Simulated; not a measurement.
According to DFT-r²SCAN with PAW potentials, BaTi$_{2}$Te$_{2}$O in the tetragonal phase (P4/mmm; Ba on 1a, Ti on 2e, Te on 2h, O on 1b) relaxes to a = 4.115 Å, c = 8.144 Å. Ba has 8 nearest neighbours from 3.56 Å (cubic); O has 4 nearest neighbours from 2.06 Å (square planar). Against the elements it lies at -165 kJ/mol of atoms, with no fitted shifts.

Electronic character: metallic (no gap). The magnetic state found is non-magnetic (starting moments vanished).

Bader charges are Ba +1.24, Ti +1.38, Te -1.30, O -1.40 e.

The start of the workflow was typed in or built on a structure type; neither database checked (COD, Materials Project) lists it. Whether it is the stable phase at ambient conditions was not checked. Symmetry was held in the r²SCAN relaxation; its stability against distortions is not shown here. The workflow began spin-polarised and lost its moments. The compound may be a true metal, but semilocal functionals without U, or a wrong spin order, can also close a gap. The references are the lowest solids computed at this level, not always the standard phases (solids in place of the gases). Scalar-relativistic: spin–orbit coupling is off unless named, which matters more the heavier the elements.

Potentials: the earlier of the program's two PAW sets. The files were generated under PBE; for other functionals the program regenerates the frozen cores, and for LDA and PBEsol the local potential too.
